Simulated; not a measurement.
A run. Input:

Input:
```yaml
crystal:
  lattice:
    - [2.2479769119, 1.2978700752, 18.3653882795]
    - [-2.2479769119, 1.2978700752, 18.3653882795]
    - [0.0, -2.5957401504, 18.3653882795]
  atoms:
    - { symbol: Cd, position: [0.9949589647, 0.9949589647, 0.9949589647] }
    - { symbol: Cd, position: [0.6049525144, 0.6049525144, 0.6049525144] }
    - { symbol: Cd, position: [0.2023479668, 0.2023479668, 0.2023479668] }
    - { symbol: Cd, position: [0.7999027226, 0.7999027226, 0.7999027226] }
    - { symbol: Cd, position: [0.3974396576, 0.3974396576, 0.3974396576] }
    - { symbol: Te, position: [0.5539017147, 0.5539017147, 0.5539017147] }
    - { symbol: Te, position: [0.1515640828, 0.1515640828, 0.1515640828] }
    - { symbol: Te, position: [0.7491155324, 0.7491155324, 0.7491155324] }
    - { symbol: Te, position: [0.3466834259, 0.3466834259, 0.3466834259] }
    - { symbol: S, position: [0.949167418, 0.949167418, 0.949167418] }
kpoints:
  mp_grid: { grid: [7, 7, 7] }
  band_path:
    path:
      - [[0.0, 0.0, 0.0], [0.5, 0.5, 0.5], [0.8300038952, 0.1699961048, 0.5]]  # Γ-T-H_2
      - [[0.5, -0.1699961048, 0.1699961048], [0.5, 0.0, 0.0], [0.0, 0.0, 0.0], [0.3349980524, -0.3349980524, 0.0]]  # H_0-L-Γ-S_0
      - [[0.6650019476, 0.0, 0.3349980524], [0.5, 0.0, 0.5], [0.0, 0.0, 0.0]]  # S_2-F-Γ
      - [VBM, CBM]
    npoints: 16
basis: { xc_grid: 2 }
hamiltonian:
  xc: pbesol
  pseudopotentials: { kind: paw }
scf:
  n_extra_bands: 20
  convergence: { dr2_threshold: 0.0000000001 }
  occupations: { method: fixed }
checkpoint: { write: static.run }
output:
  forces: true
  stress: true
  eigenvalues: true
  cutoff_correction: 700 eV
  dos:
    e_range: [-15.0, 12.0]
    de: 0.05
    nscf_kmesh: { grid: [11, 11, 11] }
    projected: { site_lists: { cell: [Cd, S, Te] } }
```

Output (shortened):

```
basis.fft_grid_basis auto: the FFT boxes are laid along the combinations [[1, 0, -1], [0, 1, -1], [0, 0, 1]] of the cell's own vectors, 4.496, 4.496 and 18.548 …
Pseudopotential: Cd, paw, valence charge 20
Pseudopotential: Te, paw, valence charge 16
Pseudopotential: S, paw, valence charge 6
Functional definition: PBEsol
Crystal: 10 atoms, lattice volume = 321.495 Å³
Basis set: ecut = 420 eV, 6277 PW (Γ), FFT grids on a1−a3, a2−a3, a3, exchange–correlation on 64×64×250 points (8 copies of the dense FFT grid, shifted against one another)
Bands: 105, of which v1, the nominal top of the filled ones, is band 85 counted from 1 (84 counted from 0)
Symmetry: 6 space group operations
Space group: R3m (ITA 160), of the structure as read, at distance tolerance 6.9e-5 Å
k-points: 44 of 343 (time reversal used)
SCF iter   1: F=—  HF=-69415.315059 eV  |F-HF|=—  |Δ(HF+E_count)|=         —  Δρ=4.13e-3  dr2=8.46e-2  ethr=1.77e-3  ⟨swp⟩=5.0  Hψ=13978  notcnv=0  defer=776
preconditioner: auto → Resta (q_TF=auto, 2.453 Å⁻¹)
SCF iter   2: F=—  HF=-69415.294302 eV  |F-HF|=—  |Δ(HF+E_count)|=   2.08e-2  Δρ=1.57e-3  dr2=1.36e-2  ethr=4.98e-5  ⟨swp⟩=2.0  Hψ=7364  notcnv=0  defer=792
SCF iter   3: F=—  HF=-69415.292178 eV  |F-HF|=—  |Δ(HF+E_count)|=   2.12e-3  Δρ=4.81e-4  dr2=1.50e-3  ethr=8.02e-6  ⟨swp⟩=2.3  Hψ=6172  notcnv=0  defer=792
SCF iter   4: F=—  HF=-69415.292545 eV  |F-HF|=—  |Δ(HF+E_count)|=   3.67e-4  Δρ=1.92e-4  dr2=3.14e-4  ethr=8.83e-7  ⟨swp⟩=2.8  Hψ=6819  notcnv=0  defer=792
SCF iter   5: F=—  HF=-69415.292685 eV  |F-HF|=—  |Δ(HF+E_count)|=   1.39e-4  Δρ=8.06e-5  dr2=3.66e-5  ethr=1.85e-7  ⟨swp⟩=2.0  Hψ=5947  notcnv=0  defer=720
SCF iter   6: F=—  HF=-69415.292761 eV  |F-HF|=—  |Δ(HF+E_count)|=   7.66e-5  Δρ=3.63e-5  dr2=6.93e-6  ethr=2.15e-8  ⟨swp⟩=2.0  Hψ=6261  notcnv=0  defer=650
SCF iter   7: F=—  HF=-69415.292869 eV  |F-HF|=—  |Δ(HF+E_count)|=   1.08e-4  Δρ=9.92e-6  dr2=2.94e-7  ethr=4.08e-9  ⟨swp⟩=2.0  Hψ=6880  notcnv=0  defer=630
SCF iter   8: F=—  HF=-69415.292870 eV  |F-HF|=—  |Δ(HF+E_count)|=   8.47e-7  Δρ=3.12e-6  dr2=3.83e-8  ethr=1.73e-10  ⟨swp⟩=2.0  Hψ=7129  notcnv=0  defer=630
SCF iter  12: F=-69415.292870 eV  HF=-69415.292870 eV  |F-HF|=0.00e0  |Δ(HF+E_count)|=  1.16e-10  Δρ=6.57e-8  dr2=2.79e-11  ethr=1.00e-12  ⟨swp⟩=14.5  Hψ=27706  notcnv=0
SCF 1 converged in 12 iterations: F = -69415.292870 eV  dr2 = 2.79e-11
NSCF: frozen V_eff on 32 k-points
NSCF: frozen V_eff on 32 k-points
NSCF: frozen V_eff on 20 k-points
NSCF: frozen V_eff on 3 k-points
NSCF: frozen V_eff on 3 k-points
NSCF: frozen V_eff on 3 k-points
NSCF: frozen V_eff on 3 k-points
NSCF: frozen V_eff on 3 k-points
NSCF: frozen V_eff on 3 k-points
NSCF: frozen V_eff on 132 k-points
NSCF: frozen V_eff on 146 k-points
SCF converged after 12 iterations
Free energy (F): -69415.292870 eV
Harris-Foulkes:  -69415.292870 eV  (|F-HF|=0.00e0)
Internal energy: -69415.292870 eV  (E = F + TS)
E sigma→0 (E₀):  -69415.292870 eV
Estimated correction to a cutoff of 700 eV: -0.013342 eV
Fermi energy:    7.425210 eV
--- Per-component energies (eV) ---
  E_band       = -3680.767457
  E_kinetic    = 3353.612822
  E_local      = -25888.574146  (includes V_loc(G=0)·N_el)
  E_nonlocal   = -1019.222152
  E_hartree    = 12853.857405
  E_xc         = -1465.349544
  E_vxc        = -1607.320831  (∫ρ·V_xc dr)
  E_paw        = -38993.950893  (= ΣΔE_a)
  E_vpaw       = -4226.977096  (= ΣTr[D̂ρ^β])
  E_aug_tail   = -0.000703  (compensation charges beyond the density's cutoff)
  E_ewald      = -18258.936669
  E_core_change = 3.271009  (= ΣΔE_core)
  E_smearing   =  0.000000  (= −TS)
  E_closure    =  0.000000  (closes the sum)
  Σ components = -69415.292870   (vs F -69415.292870, Δ=0.00e0)
  [band-id]    e_kinetic+e_local+e_nonlocal+2·e_hartree+e_vxc+e_vpaw+e_augmentation_tail = -3680.767295   (vs E_band -3680.767457, Δ=1.62e-4)
--- Forces (eV/Å), atoms counted from 1 ---
  atom   1  Cd     0.00000000     0.00000000    -0.00030407
  atom   2  Cd     0.00000000     0.00000000     0.00051861
  atom   3  Cd     0.00000000     0.00000000    -0.00003883
  atom   4  Cd     0.00000000     0.00000000    -0.00007629
  atom   5  Cd     0.00000000     0.00000000    -0.00005069
  atom   6  Te     0.00000000     0.00000000    -0.00030519
  atom   7  Te     0.00000000     0.00000000    -0.00002480
  atom   8  Te     0.00000000     0.00000000     0.00006581
  atom   9  Te     0.00000000     0.00000000     0.00010815
  atom  10  S      0.00000000     0.00000000     0.00010746
  max |Σ_I F_I| component: 1.52e-7 eV/Å
--- Stress (GPa, compression-positive) ---
        0.000007       0.000000       0.000000
        0.000000       0.000007       0.000000
        0.000000       0.000000       0.001504
  P = ⅓ Tr σ = 0.0005 GPa (0.005 kbar)
--- Band table (eV; the first three rows and the last of 44) ---
  k-point 0: bands = ["-94.6898", "-94.6340", "-94.6301", "-94.6206", "-94.5345", "-55.8111", "-55.7762", "-55.7762", "-55.7277", "-55.7267", "-55.7267", "-55.7236", "-55.7229", "-55.7229", "-55.7153", "-55.7127", "-55.7127", "-55.6395", "-55.6395", …
  k-point 1: bands = ["-94.6898", "-94.6340", "-94.6301", "-94.6206", "-94.5345", "-55.8111", "-55.7762", "-55.7762", "-55.7277", "-55.7267", "-55.7267", "-55.7236", "-55.7229", "-55.7229", "-55.7153", "-55.7127", "-55.7127", "-55.6396", "-55.6395", …
  k-point 2: bands = ["-94.6898", "-94.6340", "-94.6301", "-94.6206", "-94.5345", "-55.8111", "-55.7763", "-55.7762", "-55.7277", "-55.7268", "-55.7267", "-55.7236", "-55.7230", "-55.7229", "-55.7153", "-55.7127", "-55.7127", "-55.6396", "-55.6395", …
  k-point 43: bands = ["-94.6898", "-94.6340", "-94.6301", "-94.6206", "-94.5345", "-55.8111", "-55.7762", "-55.7762", "-55.7277", "-55.7267", "-55.7267", "-55.7236", "-55.7229", "-55.7229", "-55.7153", "-55.7127", "-55.7127", "-55.6396", "-55.6395", …
```

Cost: around 22 core-minutes (rough) on shared cores.

The workflow started from a Materials Project entry (that database holds measured and hypothetical structures alike); the Crystallography Open Database copy checked does not list it. Whether it is the stable phase at ambient conditions was not checked. The PBEsol relaxation kept the symmetry of its start; its stability against distortions is not shown here. Scalar-relativistic: spin–orbit coupling is off unless named, which matters more the heavier the elements.

Potentials: the later of the program's two PAW sets.

The program is a plane-wave DFT code.
